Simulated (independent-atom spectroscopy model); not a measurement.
Ion backscattering of Pr₃Tl₅

Material: Pr₃Tl₅, density 10.329 g/cm³ (from a DFT-relaxed cell). Simulated ion backscattering from a thin film (Rutherford cross sections with L'Ecuyer screening, mean atomic weights, no energy loss or resonances); ideal resolution, and atoms about as light as the ion give no peak.

Conditions: 0.2 MeV ¹H ions, scattering angle 170°.

| energy (keV) | assignment | relative intensity | kinematic factor | cross section (b/sr) |
| --- | --- | --- | --- | --- |
| 194.4 | Pr | 32.9 | 0.9720 | 108 |
| 196.1 | Tl | 100.0 | 0.9806 | 197 |

Q: How do the shares of the listed intensity compare with the atomic fractions?

A: Tl: 75.3 % of the intensity, 62.5 % of the atoms; Pr: 24.7 % of the intensity, 37.5 % of the atoms. The Rutherford cross section grows roughly as Z².
